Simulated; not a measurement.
Here is the system:

MgCu3H:
```cif
data_HCu3Mg
_chemical_formula_sum 'Mg1 Cu3 H1'
_space_group_name_H-M_alt 'Pm-3m'
_space_group_IT_number 221
_space_group_name_Hall '-P 4 2 3'
_cell_length_a 3.77983
_cell_length_b 3.77983
_cell_length_c 3.77983
_cell_angle_alpha 90.000
_cell_angle_beta 90.000
_cell_angle_gamma 90.000
loop_
_atom_site_label
_atom_site_type_symbol
_atom_site_symmetry_multiplicity
_atom_site_Wyckoff_symbol
_atom_site_fract_x
_atom_site_fract_y
_atom_site_fract_z
_atom_site_occupancy
Mg1 Mg 1 a 0.00000 0.00000 0.00000 1
Cu1 Cu 3 c 0.00000 0.50000 0.50000 1
H1 H 1 b 0.50000 0.50000 0.50000 1
```

This is the PBEsol-relaxed structure.

Problem. All from PBEsol (plane waves, PAW), unless another level is named. Predict the Hill bulk and shear moduli.

Solution. 117 and 44.7 GPa.

Problem. What about the highest zone-centre frequency?

Solution. 426 cm^-1.

The start of the workflow was typed in or built on a structure type; neither database checked (COD, Materials Project) lists it. Its standing as an ambient phase is unchecked. Symmetry was held in the PBEsol relaxation; its stability against distortions is not shown here. The run is not spin-polarised. As this level gives no gap, shear constants depend on the k-mesh and smearing (Fermi–Dirac, 0.1 eV here). As this level gives no gap, phonon frequencies hold no LO–TO term and depend on the k-mesh and smearing (Fermi–Dirac, 0.1 eV here).

Potentials: the earlier of the program's two PAW sets. The files were generated under PBE; for other functionals the program regenerates the frozen cores, and for LDA and PBEsol the local potential too.
